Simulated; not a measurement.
**Al2BN3 and its competing phases**

These are results of DFT PBE, scalar-relativistic, plane waves, PAW, not measurements. Settings: cutoff 420 eV, Γ-centred meshes spaced at most about 0.3 Å⁻¹ (2π included), Gaussian smearing. No spin polarisation.

Formation energies are uncorrected and refer to the elements' standard structures at the same level (N₂ as a molecule).

Temperature and zero-point effects are left out. Weakly bound directions are ill-defined at this level, which has no dispersion term (BN P6_3/mmc).

The competitors are the elements and 6 reference phases of this chemical system (from databases or known types, among them AlBN2, AlN, B13N2, BN), relaxed at the same level; other known phases may be missing.

The candidate was reached from: B/Al ordered on a cell of BN.

```cif
data_structure
_symmetry_space_group_name_H-M 'Cm'
_symmetry_Int_Tables_number 8
_cell_length_a 5.0713
_cell_length_b 8.6650
_cell_length_c 3.1129
_cell_angle_alpha 90.000
_cell_angle_beta 121.622
_cell_angle_gamma 90.000
_cell_volume 116.48
loop_
_atom_site_label
_atom_site_type_symbol
_atom_site_symmetry_multiplicity
_atom_site_Wyckoff_symbol
_atom_site_fract_x
_atom_site_fract_y
_atom_site_fract_z
_atom_site_occupancy
Al1 Al 4 b 0.71373 0.66507 0.14155 1
B1 B 2 a 0.65934 0.00000 0.95669 1
N1 N 4 b 0.98054 0.65046 0.87986 1
N2 N 2 a 0.94943 0.00000 0.99240 1
```

The lowest competing mixture at this composition:

```csv
phase,space group,source,share of atoms,ΔE_f (eV/atom)
AlN,P6_3mc (No. 186),COD,0.6667,-1.368
BN,P6_3/mmc (No. 194),Materials Project,0.3333,-1.252
```

Task: What are the hull's energy here, the candidate's formation energy and its margin?

Result: The hull lies at -1.329 eV/atom, the weighted sum of the last column. The candidate has -1.100 eV/atom, which is 0.23 eV/atom above it. The candidate matches no cell in the subsets of the Crystallography Open Database and the Materials Project at hand. A phase this far over the hull is unlikely to be made.
